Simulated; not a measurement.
BiBrO in space group P4/nmm (No. 129; Bi on 2c, Br on 2c, O on 2a) at seven volumes, DFT-r²SCAN+D4 with PAW potentials, shape and atoms relaxed at each. One row is withheld.

```csv
V (Å³/atom),P (GPa),gap on the k-mesh (eV)
19.280,4.24,2.51
19.915,2.34,2.52
20.551,0.97,2.55
21.187,0.00,2.59
21.822,-0.68,2.65
22.458,?,?
23.093,-1.16,2.75
```

**Question.** Fit the shown pressures and predict the withheld one.

**Answer.** Third-order Birch–Murnaghan: P = (3/2)B₀(x^(7/2) − x^(5/2))[1 + (3/4)(B′ − 4)(x − 1)] with x = (V₀/V)^(2/3). Least squares on the six rows gives V₀ = 21.180 Å³/atom, B₀ = 26.07 GPa, B′ = 13.03. At V = 22.458, x = 0.9617 and P = -1.01 GPa. The run itself gave -1.01 GPa.

**Question.** Do the same for the gap.

**Answer.** A parabola in y = ln(V/V₀) gives E_g = 2.59 + (1.4)y + (5)y² eV; at y = 0.0586 that is 2.69 eV. The run gave 2.70 eV.

The first step of the workflow began from a Materials Project structure, measured or hypothetical; the Crystallography Open Database files this formula in space group No. 129, but the cells were not matched. Whether it is the stable phase at ambient conditions was not checked. Symmetry was held in the r²SCAN+D4 relaxation; its stability against distortions is not shown here. Scalar-relativistic: spin–orbit coupling is off unless named, which matters more the heavier the elements.

Potentials: the later of the program's two PAW sets.
